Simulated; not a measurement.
Consider the following.

GaN:
Space group Fm-3m (No. 225); a = b = c = 4.2194 Å, α = β = γ = 90.00°

```tsv
atom	site	symmetry	x	y	z
N	4a	m-3m	0.0000	0.0000	0.0000
Ga	4b	m-3m	0.5000	0.5000	0.5000
```
(The calculation used a cell of 2 atoms; values per cell refer to that cell.)

This is the PBEsol-relaxed structure.

### Question
All from PBEsol (plane waves, PAW), unless another level is named. Estimate the static dielectric constant ε0 (ions relaxed, cell fixed).

### Answer
55.4.

### Question
Give the Born charges (a third of the trace).

### Answer
N -3.58, Ga +3.58 e.

### Question
Predict the electronic dielectric constant ε∞ (DFPT).

### Answer
8.22.

This is a known high-pressure phase of the composition, computed here at zero pressure and temperature. Symmetry was held in the PBEsol relaxation; phonons on a q-mesh show no instability. Scalar-relativistic: spin–orbit coupling is off unless named, which matters more the heavier the elements.

Potentials: the later of the program's two PAW sets.
